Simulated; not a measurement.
# From formation energies to a reaction energy: Ta2Ge5Mo

Method: DFT PBE, scalar-relativistic, plane waves, PAW. All cells share a 420 eV cutoff and Γ-centred k meshes spaced about 0.3 Å⁻¹ or finer (0.25 for metals, 2π included). Spin is collinear in cells that carry moments; the others ran without spin or lost their moments.

Energies over the elements count from the elements' standard structures at the same level, with no fitted energy shifts.

Temperature and zero-point effects are left out. These runs have no spin–orbit coupling, which can matter for Ta. The magnetic state reached may not be the lowest.

A trial structure of Ta2Ge5Mo (reached from: random cell; relaxed: space group Fmmm (No. 69), a = 4.888 Å, b = 8.621 Å, c = 14.089 Å) has a formation energy of 0.161 eV/atom. At its composition the lowest mixture among the elements and 7 reference phases computed alike (others may be missing) consists of these:

| phase | source | ΔE_f (eV/atom) |
| --- | --- | --- |
| Ge2Mo (Pnma) | COD | -0.162 |
| TaGe2 (P6_222) | COD | -0.223 |
| Ta5Ge3 (I4/mcm) | Materials Project | -0.365 |

Question: Write the balanced decomposition and find its energy per atom, per formula unit and per mole of formula units.

Answer: Balancing Ta, Ge and Mo gives 7 Ta2Ge5Mo → 7 Ge2Mo + 9 TaGe2 + Ta5Ge3. The left side holds 56 atoms, and the products take 21/56 (Ge2Mo), 27/56 (TaGe2) and 8/56 (Ta5Ge3) of them. The mixture therefore lies at 21/56 × (-0.162) + 27/56 × (-0.223) + 8/56 × (-0.365) = -0.220 eV/atom. The reaction energy is -0.220 − (0.161) = -0.381 eV/atom. Times 8 atoms that is -3.048 eV per Ta2Ge5Mo, and times 96.485 it is -294 kJ per mole of Ta2Ge5Mo. Decomposition is downhill, so the trial structure is unstable against this mixture.
